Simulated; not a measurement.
**PaMn in the CsCl-type structure**

Computed with an electronic-structure code (plane waves, PAW, 420 eV cutoff): PBE, scalar-relativistic, collinear spin, Γ-centred 10×10×10 mesh, 0.05 eV Gaussian smearing. The datasets are the program's generated set soft_2.

```yaml
crystal:
  lattice:
    - [3.32396, 0.00000, 0.00000]
    - [0.00000, 3.32396, 0.00000]
    - [0.00000, 0.00000, 3.32396]
  atoms:
    - { symbol: Pa, position: [0.00000, 0.00000, 0.00000] }
    - { symbol: Mn, position: [0.50000, 0.50000, 0.50000] }
```

This is a trial structure made by placing the elements on a prototype's sites, so it needn't be the stable form.

Magnetic state: ferromagnetic, site spin moments Mn 0.17 μB.

The cell is relaxed to zero pressure at this level.

The cell has space group Pm-3m (read at 0.01 Å). In it the stress is 0.07, 0.07, 0.07, 0.00, 0.00, 0.00 GPa and the largest force component 0.000 eV/Å. Each change below starts from this cell, without further relaxation. Stress is in GPa, positive in compression, in the order xx, yy, zz, yz, xz, xy; energies are counted from the cell above and are free energies with the smearing's entropy, which match forces and stress in a metal.

Question: What happens when atom 2 (Mn) is moved by 0.05 Å along z?

Answer: The energy changes by 3.2 meV per cell, and the force on it along the shift is -0.130 eV/Å (−F/u = 2.60 eV/Å²). Stress: 0.17, 0.17, 0.05, 0.00, 0.00, 0.00.
| atom | Fx (eV/Å) | Fy | Fz |
| --- | --- | --- | --- |
| Pa1 | 0.000 | 0.000 | 0.130 |
| Mn2 | 0.000 | 0.000 | -0.130 |
In a harmonic crystal the energy would rise by −½F·u = ½ × 2.60 × 0.05² eV = 3.2 meV, which matches.

Question: What happens when atom 2 (Mn) is moved by 0.02 Å along z?

Answer: The energy changes by 0.5 meV per cell, and the force on it along the shift is -0.052 eV/Å (−F/u = 2.59 eV/Å²). Stress: 0.08, 0.08, 0.06, 0.00, 0.00, 0.00.
```
atom  Fx (eV/Å)     Fy      Fz
 Pa1      0.000  0.000   0.052
 Mn2      0.000  0.000  -0.052
```

Question: What stress follows from an engineering strain of 2 % in yz, atoms carried along?

Answer: 0.11, 0.06, 0.06, 0.46, 0.00, 0.00 GPa; the energy changes by -1.1 meV per cell.
The stress changes with the wrong sign for a stable crystal (a clamped-atom constant of about -23 GPa), so the cell is unstable against this strain on this mesh; in a metal a finer mesh can change the sign.

1 further change ended in another electronic state and is left out.

For elements this heavy, spin–orbit coupling would shift levels and gaps; it isn't included here. Site moments are of spin, integrated over atomic spheres. A displaced or strained copy of the relaxed cell lay 0.5 meV/atom lower, so on this mesh the structure isn't a minimum; in a metal a finer mesh can change so small a difference.

Time and hardware: 4 timed runs behind this (inputs of 2 atoms) needed 32 to 48 s of wall time each, on 2 threads (processor not recorded). The program was a development build.
